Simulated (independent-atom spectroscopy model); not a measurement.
# X-ray reflectivity of SiC / Si

Model calculation of the specular X-ray reflectivity by Parratt recursion with Névot-Croce roughness and Henke factors; no beam divergence or background; θ is the grazing angle of incidence, not 2θ. Photon energy 8047.8 eV; layers from the top.

```
layer  density (g/cm³)  thickness (nm)  roughness of its top (nm)
  SiC             2.76            19.9                       0.95
   Si             2.33       substrate                       0.64
```

(θ (°), log₁₀ R): (0.100, -0.01), (0.150, -0.01), (0.200, -0.02), (0.250, -0.36), (0.300, -1.26), (0.350, -1.75), (0.400, -1.85), (0.450, -2.22), (0.500, -2.70), (0.550, -2.76), (0.600, -2.81), (0.650, -3.12), (0.700, -3.55), (0.750, -3.57), (0.800, -3.56), (0.850, -3.80), (0.900, -4.25), (0.950, -4.36), (1.000, -4.25), (1.050, -4.41), (1.100, -4.86), (1.150, -5.17), (1.200, -4.97), (1.250, -5.01), (1.300, -5.40), (1.350, -6.01), (1.400, -5.76), (1.450, -5.64), (1.500, -5.91), (1.550, -6.69), (1.600, -6.72), (1.650, -6.34), (1.700, -6.45), (1.750, -7.08), (1.800, -8.15), (1.850, -7.13), (1.900, -7.05), (1.950, -7.45)

The reflectivity stays below one half from 0.25° on. Away from its ends the grid shows 5 minima deeper than 0.02 in log₁₀ R, and log₁₀ R is -7.5 at 1.95°.
